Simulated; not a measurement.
**Interface stability: competition for oxygen**

At an interface, oxygen moves towards the element that binds it most strongly. Formation energy per oxygen atom ranks the binary oxides, and the reference for it cancels in every difference.

β-Ga2O3 serves as the reference. Reaction per O atom: the row's oxide plus the reference's other element gives the reference oxide plus the row's element.

Data:

Levels of theory: ΔH_f: r²SCAN, 0 K, against the elements in the same set-up, no fitted corrections; the partner's electronegativity: pymatgen's element table.

Working rules: energy per O = ΔH_f × atoms per O; reaction energy = reference − row (positive: the row is not reduced).

```tsv
crystal	ΔH_f (eV/atom)	atoms per O	electronegativity of the partner (Pauling)	energy per O (eV)	reaction energy (eV)
β-Ga2O3, reference	−2.063	1.667	1.81	−3.439	0.00
TiO2 (C2/m, mS24)	−3.297	1.500	1.54	−4.946	1.51
α-quartz SiO2	−2.994	1.500	1.90	−4.491	1.05
CaO (rock salt)	−3.198	2.000	1.00	−6.396	2.96
SrO (rock salt)	−2.959	2.000	0.95	−5.918	2.48
Nb2O5 (C2/c, mS28)	−2.860	1.400	1.60	−4.004	0.57
MgO (rock salt)	−2.952	2.000	1.31	−5.904	2.47
```

Runs started from generated or typed cells of the structure named: β-Ga2O3; MgO. No claim is made that these are known or stable phases: TiO2 (C2/m, mS24); Nb2O5 (C2/c, mS28). Spin–orbit coupling is left out unless named. ΔH_f counts from the lowest computed solid of each element, oxygen or nitrogen as a molecular crystal: Ca (Fm-3m), Ga (Cmce), Mg (P6_3/mmc), Nb (Im-3m), O (C2/m, antiferromagnetic), Si (Fd-3m), Sr (P6_3/mmc), Ti (P6/mmm).

Worked example:

Worked for CaO:

- energy per O: −3.198 × 2.000 = −6.396 eV
- reaction energy: (−3.439) − (−6.396) = 2.96 eV

Result:

Ranking by reaction energy, most stable first: CaO (2.96 ± 0.084), SrO (2.48 ± 0.084) ≈ MgO (2.47 ± 0.084), TiO2 (C2/m, mS24) (1.51 ± 0.065), α-quartz SiO2 (1.05 ± 0.065), Nb2O5 (C2/c, mS28) (0.57 ± 0.061), β-Ga2O3 (0.00 ± 0.071). The ± follows from allowances picked for this note (ΔH_f 0.04 eV/atom, 0.025 eV on the figure itself), carried to first order and added in quadrature, each row's own inputs moving alone; ≈ joins neighbours closer than their two ± added in quadrature. 6 of the 6 others clearly beat the reference on this figure.

Energy per O rises with the partner's electronegativity in these rows (rank correlation 0.86 over 7 rows). The usual reason: electropositive partners give up charge most readily and bind oxygen hardest.

Not reduced by the reference's element: TiO2 (C2/m, mS24), α-quartz SiO2, CaO, SrO, Nb2O5 (C2/c, mS28), MgO (the elements of such rows can in turn scavenge oxygen from β-Ga2O3). Reduced: none.

Caveats:

Lower oxides of the row's element, ternary and intermetallic products and entropy are ignored and can undo a positive result. Uncorrected formation energies carry the functional's error for the molecule, which cancels in the reaction energy. Phases over 50 meV/atom above the lowest one at hand were not drawn (by r²SCAN where it compared them, else by the largest value; a layered or molecular lowest phase counts only with a dispersion term); other phases could lie lower still. The rows are a sample and no shortlist: familiar crystals first, some related and some not, whatever their agreement with measurement; tables with many equal figures were not kept. Limits of the draw: ΔH_f under −0.1 eV/atom; for ΔH_f, runs without a dispersion term, and no Mn. The lowest computed cells of Sr (P6_3/mmc) and Ti (P6/mmm) are not these metals' usual room-temperature structures, which are fcc and hcp. As a rule kept out of such tables: 4f compounds, open-shell compounds run without a Hubbard term, cells found unstable in the tests at hand, cells close to a higher symmetry, and runs set to a pressure or over 12 % in volume from the crystal's fullest run.
